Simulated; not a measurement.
**SnAs and its competing phases**

The calculation used DFT PBE, scalar-relativistic, plane waves, PAW. Settings: cutoff 420 eV, Γ-centred meshes spaced at most about 0.3 Å⁻¹, and about 0.25 Å⁻¹ or finer for metals (2π included), Gaussian smearing. No spin polarisation.

The zero of energy is the elements' standard structures at the same level; no fitted shifts are applied. The references include grey tin.

Temperature and zero-point effects are left out. In Sn4As3 R-3m an odd number of electrons in the primitive cell allows no gap without spin; a larger cell or a magnetic state could open one. The reference form of As is held partly by dispersion forces, which this level lacks.

The competitors are the elements and 4 reference phases of this chemical system (from databases or known types: Sn3As, Sn3As4, Sn4As3, SnAs), relaxed at the same level; other known phases may be missing.

The candidate was reached from: CdSe type (P6_3mc), changed on relaxing.

```cif
data_structure
_symmetry_space_group_name_H-M 'P6_3/mmc'
_symmetry_Int_Tables_number 194
_cell_length_a 4.8659
_cell_length_b 4.8659
_cell_length_c 5.7657
_cell_angle_alpha 90.000
_cell_angle_beta 90.000
_cell_angle_gamma 120.000
_cell_volume 118.23
loop_
_atom_site_label
_atom_site_type_symbol
_atom_site_symmetry_multiplicity
_atom_site_Wyckoff_symbol
_atom_site_fract_x
_atom_site_fract_y
_atom_site_fract_z
_atom_site_occupancy
Sn1 Sn 2 d 0.33333 0.66667 0.75000 1
As1 As 2 c 0.33333 0.66667 0.25000 1
```

Task: Where does it stand against these competitors?

Result: Not stable. Its formation energy is -0.006 eV/atom. The lowest competing mixture at this composition is this:

| phase | space group | source | share of atoms | ΔE_f (eV/atom) |
| --- | --- | --- | --- | --- |
| As | - | element | 0.1250 | -0.0010 |
| Sn4As3 | R-3m (No. 166) | COD | 0.8750 | -0.074 |

The lowest database cell of As (-0.0010) lies slightly below the reference, hence the non-zero entry.

The mixture lies at -0.065 eV/atom, and the candidate lies 59 meV/atom above it. The candidate matches no cell in the subsets of the Crystallography Open Database and the Materials Project at hand. Checks: unstable against strain, though with no imaginary mode on a 2×2×1 q mesh. So it is a saddle point, neither stable nor metastable. The Crystallography Open Database lists this formula in another space group (No. 225).
